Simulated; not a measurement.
A starting guess for GaAs:

```
CELL_PARAMETERS angstrom
      3.09379     0.00000     0.00000
      0.00000     3.09379     0.00000
      0.00000     0.00000     3.09379
ATOMIC_POSITIONS crystal
  Ga 0.00000 0.00000 0.00000
  As 0.50000 0.50000 0.50000
```

Task: What pressure does PBE in a plane-wave PAW code find here?

Result: 28.4 GPa.

Task: Cell and atoms are relaxed under the start's symmetry. What changes?

Result: The volume grows by 28.5 % and the energy changes by -296 meV/atom; space group Pm-3m. Structure at the end of this first relaxation, on a coarse k-mesh:
```
CELL_PARAMETERS angstrom
      3.36322     0.00000     0.00000
      0.00000     3.36322     0.00000
      0.00000     0.00000     3.36322
ATOMIC_POSITIONS crystal
  Ga 0.00000 0.00000 0.00000
  As 0.50000 0.50000 0.50000
```

A made-up cell: these elements were put on the sites of a structure type; neither database checked (COD, Materials Project) lists it. It is not the phase usual at ambient conditions (space group No. 216). Symmetry was held in the PBE relaxation; its stability against distortions is not shown here.

Potentials: the earlier of the program's two PAW sets.
